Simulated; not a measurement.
**How far is this Co3W from the hull?**

Method: DFT PBE, scalar-relativistic, plane waves, PAW. Settings: cutoff 420 eV, Γ-centred meshes spaced at most about 0.3 Å⁻¹, and about 0.25 Å⁻¹ or finer for metals (2π included), Gaussian smearing. Spin is collinear.

Formation energies are uncorrected and refer to the elements' standard structures at the same level.

All energies are static (0 K, no zero-point motion). Spin–orbit coupling, which can matter for W, is left out. Another magnetic order may lie lower.

The competitors are the elements and 2 reference phases of this chemical system (from databases or known types: Co3W, CoW), relaxed at the same level; some compounds that the Crystallography Open Database lists (Co7W6) aren't among them, so the margin is a lower bound.

The candidate was reached from: Co and W ordered on fcc sites.

```
Co W
1.0
     2.62970    0.00000    0.00000
     0.00000    3.51450    0.00000
     0.00000    0.00000    5.16207
Co W
3 1
Direct
  0.00000 0.00000 0.50000
  0.50000 0.50000 0.73519
  0.50000 0.50000 0.26481
  0.00000 0.00000 0.00000
```

Problem. Where does it stand against these competitors?

Solution. Not the lowest form: another structure of the same formula lies lower. Its formation energy is 0.063 eV/atom. The lowest competing phase at this composition is this:

```csv
phase,space group,source,share of atoms,ΔE_f (eV/atom)
Co3W,P6_3/mmc (No. 194),COD,1.0000,-0.090
```

The candidate lies 153 meV/atom above this phase. Its margin to the true hull is at least that. The candidate matches no cell in the subsets of the Crystallography Open Database and the Materials Project at hand. It is metastable at best. Checks: no imaginary mode at Γ (other wave vectors untested). It carries parallel moments up to 0.9 μB.
